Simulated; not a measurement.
Here is the system:

GdBRh3:
```xyz
5
Lattice="4.1933 0.0000 0.0000 0.0000 4.1933 0.0000 0.0000 0.0000 4.1933" Properties=species:S:1:pos:R:3 pbc="T T T"
Rh     0.0000     2.0967     2.0967
Rh     2.0967     0.0000     2.0967
Rh     2.0967     2.0967     0.0000
B      2.0967     2.0967     2.0967
Gd     0.0000     0.0000     0.0000
```
The run is spin-polarised, in the one order tried: all Gd moments parallel to each other.

This is the r²SCAN-relaxed structure.

Problem. All from r²SCAN in a plane-wave PAW code, unless another level is named. Give the Bader charges.

Solution. Rh -0.51, B -0.08, Gd +1.60 e.

Space group Pm-3m (cubic perovskite). The workflow started from an entry of the Crystallography Open Database (COD). Its standing as an ambient phase is unchecked. The cell was relaxed with r²SCAN under the symmetry of its start; whether a distortion lowers the energy is not shown. The final state is ferrimagnetic: the Gd moments are parallel to each other, and the small Rh moments oppose them. No other order of the Gd moments was run, so this is not a proven ground state. Caveat: open 4f shells can settle in a state that is not the lowest. Other orbital occupations within this spin state were not tried. No Hubbard U is applied. Scalar-relativistic: spin–orbit coupling is off unless named, which matters more the heavier the elements.

Potentials: the later of the program's two PAW sets.
